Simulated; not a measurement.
# Pressure against volume in KNd2Sb3

The cell was found from a structure generator's guess, not taken from experiment.

These are results of DFT PBE, scalar-relativistic, plane waves, PAW, and for the lanthanide a 4f-in-core norm-conserving potential, in the program, not measurements. Cutoff 660 eV, Γ-centred 6×6×4 mesh (6-atom cell), Gaussian smearing of 0.02 eV, no spin polarisation.

```
CELL_PARAMETERS angstrom
4.85939 0.00000 0.00000
-2.42970 4.20836 0.00000
0.00000 0.00000 11.07435
ATOMIC_POSITIONS crystal
K 0.66667 0.33333 0.00000
Nd 0.33333 0.66667 0.33215
Nd 0.33333 0.66667 0.66785
Sb 0.00000 0.00000 0.50000
Sb 0.00000 0.00000 0.79045
Sb 0.00000 0.00000 0.20955
```

The cell was set to several volumes, with shape and atoms relaxed at each where symmetry leaves them free. Pressure is positive in compression, and energies count from the lowest row.

| row | V (Å³/atom) | P (GPa) | ΔE (meV/atom) | gap on mesh (eV) |
| --- | --- | --- | --- | --- |
| 1 | 33.216 | 4.44 | 55.2 | 0.35 |
| 2 | 34.348 | ? | ? | ? |
| 3 | 35.480 | 1.83 | 12.1 | 0.61 |
| 4 | 36.613 | 0.83 | 2.8 | 0.71 |
| 5 | 37.745 | -0.01 | 0.0 | 0.80 |
| 6 | 38.878 | -0.72 | 2.7 | 0.86 |
| 7 | 40.010 | -1.32 | 9.9 | 0.91 |

**Question.** Find B = −V·ΔP/ΔV from rows 4 and 6 and from rows 1 and 3, and from the two its slope B′ and its value B0 at zero pressure.

**Answer.** Rows 4 and 6 give −(36.613 + 38.878)/2 × (-0.72 − (0.83))/(38.878 − 36.613) = 25.8 GPa at a mean pressure of 0.05 GPa. Rows 1 and 3 give −(33.216 + 35.480)/2 × (1.83 − (4.44))/(35.480 − 33.216) = 39.6 GPa at a mean pressure of 3.14 GPa. So B′ = (39.6 − 25.8)/(3.14 − (0.05)) = 4.47 and B0 = 25.8 − 4.47 × (0.05) = 25.6 GPa. A third-order Birch–Murnaghan fit to all the energies gives B0 = 25.8 GPa and B′ = 4.7.

**Question.** Estimate the pressure and energy of row 2.

**Answer.** From row 5, V0 = 37.745 × (1 + (-0.01)/25.6) = 37.730 Å³/atom. Murnaghan's form P = (B0/B′)·[(V0/V)^B′ − 1] gives (25.6/4.47) × [(37.730/34.348)^4.47 − 1] = 2.99 GPa; the computed pressure is 3.02 GPa, so the estimate is off by -0.03 GPa. The work of compression from row 3, with the mean of the two pressures, gives ΔE = 12.1 + (2.99 + 1.83)/2 × (35.480 − 34.348)/160.2 × 1000 = 29.1 meV/atom (1 eV/Å³ = 160.2 GPa); the computed value is 29.1 meV/atom.

**Question.** Fit the gap against pressure through the other rows and estimate it at the computed pressure of row 2.

**Answer.** Over the 6 rows the mean pressure is 0.8417 GPa and the mean gap is 0.707 eV. The sums of products of deviations are S_xx = 21.76 and S_xy = -2.137, so the slope is -2.137/21.76 = -0.09821 (r = -1.00, rms misfit 0.01 eV). At 3.02 GPa the line gives 0.707 + (-0.09821) × (3.02 − 0.8417) = 0.49 eV. The computed value is 0.50 eV, so the line is off by -0.01 eV, about as much as the largest miss among the fitted rows (0.01 eV).

These runs have no spin–orbit coupling, which can matter for Sb. Kohn–Sham gaps at this level usually fall short of measured ones. The missing spin–orbit coupling can work the other way here. All volumes keep the k mesh of the relaxed cell. A later test with randomly moved atoms came back to the same energy, though modes that don't fit the test's cell weren't probed.

The lanthanide is trivalent by construction, without f bands, f moments or other valences.

Cost: 8 of the runs behind this (inputs of 6 atoms; 1 unconverged or failed) lasted 47 to 79 s of wall time each (median 55 s), on one thread of AMD EPYC 9R45 (Zen 5). Among them: PBE fixed-volume relaxation (6 runs), 47 to 63 s each; PBE cell relaxation, 69 s. Launch command: `dft run input.yaml --threads 1 --pin off --max-ram 2816MiB --backend cpu --events-out ev --progress --plain --runs-dir out`. This isn't a like-for-like benchmark. The hosts were shared, so the times are rough. The program was a development build.
